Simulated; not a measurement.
CuI (zinc blende, space group No. 216) at seven volumes, HSE06 (plane waves, PAW), scaled uniformly. One row is withheld.

| V (Å³/atom) | P (GPa) | gap on the k-mesh (eV) |
|---|---|---|
| 25.748 | 4.43 | 2.80 |
| 26.597 | 2.67 | 2.73 |
| 27.445 | 1.21 | 2.66 |
| 28.294 | 0.00 | 2.60 |
| 29.143 | -1.01 | 2.55 |
| 29.992 | ? | ? |
| 30.841 | -2.52 | 2.45 |

**Question.** Fit the shown pressures and predict the withheld one.

**Answer.** P = (3/2)B₀(x^(7/2) − x^(5/2))[1 + (3/4)(B′ − 4)(x − 1)] with x = (V₀/V)^(2/3). Least squares on the six rows gives V₀ = 28.293 Å³/atom, B₀ = 36.7 GPa, B′ = 5.26. At V = 29.992, x = 0.9619 and P = -1.84 GPa. The run itself gave -1.84 GPa.

**Question.** Do the same for the gap.

**Answer.** A parabola in y = ln(V/V₀) gives E_g = 2.60 + (-1.9)y + (2)y² eV; at y = 0.0583 that is 2.50 eV. The run gave 2.50 eV.

Space group F-43m (zinc blende). The HSE06 relaxation kept the symmetry of its start. No spin polarisation was allowed. Spin–orbit coupling is left out wherever it is not named.

Potentials: the later of the program's two PAW sets.
